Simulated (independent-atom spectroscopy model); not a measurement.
## X-ray reflectivity of Pd / In₂O₃ / GaN

Simulated: specular X-ray reflectivity by Parratt recursion with Névot-Croce roughness and Henke factors; no beam divergence or background; θ is the grazing angle of incidence, not 2θ. Photon energy 10000 eV; layers from the top.

```
layer  density (g/cm³)  thickness (nm)  roughness of its top (nm)
   Pd            10.25            4.82                       0.67
In₂O₃             6.71            4.52                       0.93
  GaN             6.15       substrate                       0.23
```

```tsv
θ (°)	log₁₀ R
0.1	-0.02
0.15	-0.03
0.2	-0.04
0.25	-0.07
0.3	-0.31
0.35	-0.57
0.4	-0.86
0.45	-1.18
0.5	-1.49
0.55	-1.76
0.6	-2.00
0.65	-2.25
0.7	-2.54
0.75	-2.89
0.8	-3.26
0.85	-3.45
0.9	-3.41
0.95	-3.36
1	-3.40
1.05	-3.52
1.1	-3.72
1.15	-3.98
1.2	-4.22
1.25	-4.35
1.3	-4.39
1.35	-4.44
1.4	-4.57
1.45	-4.81
1.5	-5.20
1.55	-5.68
1.6	-5.75
1.65	-5.50
1.7	-5.39
1.75	-5.42
1.8	-5.60
1.85	-5.95
1.9	-6.62
1.95	-8.11
2	-6.72
2.05	-6.36
2.1	-6.27
2.15	-6.36
2.2	-6.58
2.25	-6.97
2.3	-7.39
2.35	-7.33
2.4	-7.08
2.45	-6.97
2.5	-6.98
2.55	-7.08
```

The reflectivity stays below one half from 0.3° on. Away from its ends the grid shows 4 minima deeper than 0.02 in log₁₀ R, and log₁₀ R is -7.1 at 2.55°.
